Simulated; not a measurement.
**Two-dimensional CuF2, first-principles data**

CuF2:
```
CELL_PARAMETERS angstrom
      5.24728     0.00000     0.00000
      0.00000     5.24728     0.00000
      0.00000     0.00000    26.00000
ATOMIC_POSITIONS crystal
  Cu 0.00000 0.00000 0.50000
  Cu 0.50000 0.50000 0.50000
  F  0.25000 0.75000 0.50000
  F  0.75000 0.25000 0.50000
  F  0.25000 0.25000 0.50000
  F  0.75000 0.75000 0.50000
```
The run is spin-polarised; directions of the spins, atom by atom: ↑ ↓ 0 0 0 0.
Free-standing layer in the xy plane with vacuum along z and no interaction between images.

Method: plane-wave PAW r²SCAN+D4. Lattice and atoms are relaxed at this level; other levels are named.

### Structure

```json
{
  "In-plane lattice": "a = 5.247 Å",
  "distance_between_the_outermost_nuclei": "0.00 Å"
}
```

### Electronic structure

```json
{
  "band_gap": "1.99 eV (indirect)",
  "valence_band_maximum": "at X",
  "conduction_band_minimum": "at M",
  "Ionisation potential (Kohn–Sham)": "7.16 eV",
  "Electron affinity (Kohn–Sham)": "5.17 eV",
  "Electron effective mass, in the valley at M": "1.3 mₑ",
  "Hole effective mass, in the valley at X": "2.3 along x, 0.54 along y (mₑ)"
}
```

### Magnetism

```json
{
 "magnetic_order": "antiferromagnetic",
 "net_moment": "0.00 μB per atom"
}
```

### Charges

```json
{
  "bader_charges": "Cu +1.40, F -0.70 e"
}
```

Space group P4/mmm (flat square MX2-type). The layer was typed in or built on a layer type; whether it exists free-standing was not checked. It is flat by the symmetry kept. The cell was relaxed with r²SCAN+D4 under the symmetry of its start, as lowered by the spin order; its stability against distortions is not shown here. The final state is antiferromagnetic, chosen from 4 collinear starts compared on coarse meshes (ties went to the first, and starts can fall back to one state), not a proven ground state. Other orbital occupations within this spin state were not tried. No Hubbard U is applied. Point labels and valley counts follow the cell and symmetry of the run, lower than the named group.

Potentials: the later of the program's two PAW sets.
